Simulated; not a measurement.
In2Au:
```yaml
crystal:
  lattice:
    - [0.00000, 3.34567, 3.34567]
    - [3.34567, 0.00000, 3.34567]
    - [3.34567, 3.34567, 0.00000]
  atoms:
    - { symbol: In, position: [0.75000, 0.75000, 0.75000] }
    - { symbol: In, position: [0.25000, 0.25000, 0.25000] }
    - { symbol: Au, position: [0.00000, 0.00000, 0.00000] }
```

This is the PBE-relaxed structure.

Problem. All from PBE (plane waves, PAW), unless another level is named. Give the density of states at the Fermi level.

Solution. 0.35 states/eV per atom (mean over ±0.08 eV).

Problem. Give the formation energy from the elements (no fitted shifts).

Solution. -0.24 eV/atom.

Space group Fm-3m (fluorite or antifluorite type). The workflow started from a Materials Project entry (that database holds measured and hypothetical structures alike); the Crystallography Open Database files this formula in space group No. 225, but the cells were not matched. Whether it is the stable phase at ambient conditions was not checked. Symmetry was held in the PBE relaxation; whether a distortion lowers the energy is not shown. The references are the lowest solids computed at this level, not always the standard phases. Scalar-relativistic: spin–orbit coupling is off unless named, which matters more the heavier the elements.

Potentials: the later of the program's two PAW sets.
